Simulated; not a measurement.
## How far is this MgO from the hull?

Method: DFT PBE, scalar-relativistic, plane waves, PAW. All cells share a 420 eV cutoff and Γ-centred k meshes spaced at most about 0.3 Å⁻¹ (about 0.25 or finer for metals, 2π included). No spin polarisation.

Formation energies are uncorrected and refer to the elements' standard structures at the same level (O₂ as a molecule).

Temperature and zero-point effects are left out.

The competitors are the elements and 2 reference phases of this chemical system (from databases or known types: MgO, MgO2), relaxed at the same level; other known phases may be missing.

The candidate was reached from: ordered vacancies on the anion sites of fluorite, changed on relaxing.

```cif
data_structure
_symmetry_space_group_name_H-M 'P-3m1'
_symmetry_Int_Tables_number 164
_cell_length_a 3.1598
_cell_length_b 3.1598
_cell_length_c 8.2112
_cell_angle_alpha 90.000
_cell_angle_beta 90.000
_cell_angle_gamma 120.000
_cell_volume 71.00
loop_
_atom_site_label
_atom_site_type_symbol
_atom_site_symmetry_multiplicity
_atom_site_Wyckoff_symbol
_atom_site_fract_x
_atom_site_fract_y
_atom_site_fract_z
_atom_site_occupancy
Mg1 Mg 2 d 0.66667 0.33333 0.85353 1
Mg2 Mg 1 b 0.00000 0.00000 0.50000 1
O1 O 1 a 0.00000 0.00000 0.00000 1
O2 O 2 d 0.33333 0.66667 0.36607 1
```

**Question.** Where does it stand against these competitors?

**Answer.** Not the lowest form: another structure of the same formula lies lower. Its formation energy is -2.188 eV/atom. The lowest competing phase at this composition is this:

| phase | space group | source | share of atoms | ΔE_f (eV/atom) |
| --- | --- | --- | --- | --- |
| MgO | Fm-3m (No. 225) | Materials Project | 1.0000 | -2.685 |

The candidate lies 0.50 eV/atom above this phase. The candidate matches no cell in the subsets of the Crystallography Open Database and the Materials Project at hand. A phase this far over the hull is unlikely to be made.
